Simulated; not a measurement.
MoS₂ under strain — 33S NMR of the central transition

Cell: an entry of the Crystallography Open Database (COD), relaxed with PBE at fixed cell and then changed (z stretched by 3 %, ions relaxed).

```
Mo S
1.0
     3.14000    0.00000    0.00000
    -1.57000    2.71932    0.00000
     0.00000    0.00000   12.90590
Mo S
2 4
Cartesian
  0.0000 1.8129 3.2265
  1.5700 0.9064 9.6794
  0.0000 1.8129 8.1046
  1.5700 0.9064 1.6516
  0.0000 1.8129 11.2543
  1.5700 0.9064 4.8013
```

Sites (sets of like atoms) are named by element and the number of their first atom in this list.

All values are calculated (DFT, PBE, plane waves and PAW, scalar-relativistic, collinear spin, 420 eV cutoff, Γ-centred 16×16×4 k-points, Fermi–Dirac smearing 0.02 eV), not measured. Start moments as typed (μB): 2 on each Mo, none on the rest.

33S has I = 3/2 and Q = -69.40 mb (Pyykkö 2018); at 14.1 T its Larmor frequency is ν₀ = 46.1 MHz. Only the quadrupole interaction is simulated: positions count from each site's isotropic chemical shift, and shift anisotropy, dipolar and J coupling are left out.

Simulated pattern of one S site (static powder, Gaussian broadening 6 kHz):

| offset (kHz) | height |
| --- | --- |
| -152.7 | 0 |
| -142.1 | 89 |
| -131.5 | 100 |
| -120.9 | 64 |
| -110.3 | 51 |
| -99.7 | 45 |
| -89.1 | 41 |
| -78.5 | 39 |
| -67.8 | 36 |
| -57.2 | 35 |
| -46.6 | 34 |
| -36.0 | 34 |
| -25.4 | 33 |
| -14.8 | 33 |
| -4.2 | 32 |
| 6.4 | 26 |
| 17.0 | 27 |
| 27.6 | 29 |
| 38.2 | 32 |
| 48.8 | 37 |
| 59.4 | 45 |
| 70.0 | 71 |
| 80.6 | 63 |
| 91.2 | 0 |

Problem. Which |C_Q| and η does the pattern imply?

Solution. The pattern spans 219 kHz before broadening and its centre of gravity is at -42.1 kHz, which fixes P_Q; the places of the horns and steps fix η. That gives P_Q = 8.82 MHz, |C_Q| = 8.82 MHz and η = 0.00. The sign of C_Q can't be read from the pattern.

An axis of threefold or higher order runs through S, so V_zz lies along it and η is zero.

Without spin–orbit coupling (the program notes it for Mo) the gradients can shift by some per cent, and by up to a factor of two, as the program warns. The start moments die out, and the run ends without spin.

The run behind this (6 atoms in its input) took 35 s of wall time on one thread of AMD EPYC 9R45 (Zen 5), with a peak memory of 0.92 GiB. Command: `dft run input.yaml --threads 1 --pin off --max-ram 3072MiB --backend cpu --events-out ev --progress --plain --runs-dir out`. The host was shared with other jobs. The program was a development build.
